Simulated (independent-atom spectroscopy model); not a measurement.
**CaIn₄Pd: ion backscattering**

Material: CaIn₄Pd, density 7.064 g/cm³ (from a DFT-relaxed cell). Calculated for a thin film: kinematic factor at the mean atomic weight, Rutherford cross section in the laboratory frame with L'Ecuyer screening, area = atoms × cross section. Energy loss, isotope splitting and nuclear resonances are left out, resolution is ideal, and atoms about as light as the ion give no peak.

Input settings:

```yaml
task: "rbs"
elements: ["Ca", "In", "Pd"]
counts: [1, 4, 1]
density: 7.064   # g/cm^3
ion: "He"
ion_energy: 1.5   # MeV
scattering_angle: 120   # deg
```

Conditions: 1.5 MeV ⁴He ions, scattering angle 120°.

```
energy (keV)  assignment  relative intensity  kinematic factor  cross section (b/sr)
        1110          Ca                 4.2            0.7403                  1.61
        1340          Pd                22.0            0.8932                  8.56
        1351          In               100.0            0.9007                  9.70
```

Question: How do the shares of the listed intensity compare with the atomic fractions?

Answer: In: 79.2 % of the intensity, 66.7 % of the atoms; Pd: 17.5 % of the intensity, 16.7 % of the atoms; Ca: 3.3 % of the intensity, 16.7 % of the atoms. The Rutherford cross section grows roughly as Z².
